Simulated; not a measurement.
ScSiCN in space group P3m1 (No. 156; Sc on 1b, Si on 1c, C on 1b, N on 1c) under volume change, DFT-PBEsol with PAW potentials, shape and atoms relaxed at each volume.

```csv
V (Å³/atom),E − E(relaxed) (meV/atom),P (GPa)
11.040,59.5,18.81
11.404,25.1,11.63
11.768,___,___
12.132,0.0,0.00
12.496,5.4,-4.65
12.860,20.6,-8.64
13.223,___,___
```

### Question
Fill in the missing entries.

### Answer

- 13.223, E − E(relaxed) (meV/atom): 44.2
- 13.223, P (GPa): -12.05
- 11.768, E − E(relaxed) (meV/atom): 6.0
- 11.768, P (GPa): 5.40

### Question
What does a third-order Birch–Murnaghan fit give for V₀, B₀ and B′?

### Answer
V₀ = 12.13 Å³/atom, B₀ = 166 GPa, B′ = 3.9.

The start of the workflow was typed in or built on a structure type; neither database checked (COD, Materials Project) lists it. Its standing as an ambient phase is unchecked. The cell was relaxed with PBEsol under the symmetry of its start; whether a distortion lowers the energy is not shown. No spin polarisation was allowed. The volume moved by -18 % from the start of the relaxation.

Potentials: the earlier of the program's two PAW sets. The files were generated under PBE; for other functionals the program regenerates the frozen cores, and for LDA and PBEsol the local potential too.
